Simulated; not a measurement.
TiSiTe3: balancing the decomposition

All numbers below come from DFT PBE, scalar-relativistic, plane waves, PAW. Settings: cutoff 420 eV, Γ-centred meshes spaced at most about 0.3 Å⁻¹, and about 0.25 Å⁻¹ or finer for metals (2π included), Gaussian smearing. No spin polarisation.

Energies over the elements count from the elements' standard structures at the same level, with no fitted energy shifts.

All energies are static (0 K, no zero-point motion). No dispersion correction is applied, so the spacing and binding between layers, chains or molecules are poorly described (TiTe2 P-3m1). Spin–orbit coupling, which can matter for Te, is left out. The reference form of Te is held partly by dispersion forces, which this level lacks.

A trial structure of TiSiTe3 (reached from: BaMnO3 type (P6_3/mmc); relaxed: space group P6_3/mmc (No. 194), a = 7.605 Å, c = 5.364 Å) has a formation energy of 0.163 eV/atom. At its composition the lowest mixture among the elements and 16 reference phases computed alike (others may be missing) consists of these:

```json
{"phase": "Si (solid)", "source": "element", "ΔE_f (eV/atom)": "-0.001"}
{"phase": "Te (solid)", "source": "element", "ΔE_f (eV/atom)": "0.000"}
{"phase": "TiTe2 (P-3m1)", "source": "Materials Project", "ΔE_f (eV/atom)": "-0.702"}
```

The lowest database cell of Si (-0.001) lies slightly below the reference, hence the non-zero entry.

Question: Write the balanced decomposition and find its energy per atom, per formula unit and per mole of formula units.

Answer: Balancing Ti, Si and Te gives TiSiTe3 → Si + Te + TiTe2. The left side holds 5 atoms, and the products take 1/5 (Si), 1/5 (Te) and 3/5 (TiTe2) of them. The mixture therefore lies at 1/5 × (-0.001) + 1/5 × (0.000) + 3/5 × (-0.702) = -0.421 eV/atom. The reaction energy is -0.421 − (0.163) = -0.584 eV/atom. Times 5 atoms that is -2.920 eV per TiSiTe3, and times 96.485 it is -282 kJ per mole of TiSiTe3. Decomposition is downhill, so the trial structure is unstable against this mixture.
